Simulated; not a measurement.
Question: AlB$_{2}$ in space group P6/mmm (No. 191; Al on 1a, B on 2d) is relaxed with plane-wave PAW LDA. What lattice parameters of the conventional cell result?

Answer: a = 2.974 Å, c = 3.229 Å.

Question: Is it a metal or does it have a gap at this level?

Answer: No gap at this level.

The LDA relaxation kept the symmetry of its start; of distortions, only those at the zone centre were tested.

Potentials: the later of the program's two PAW sets.
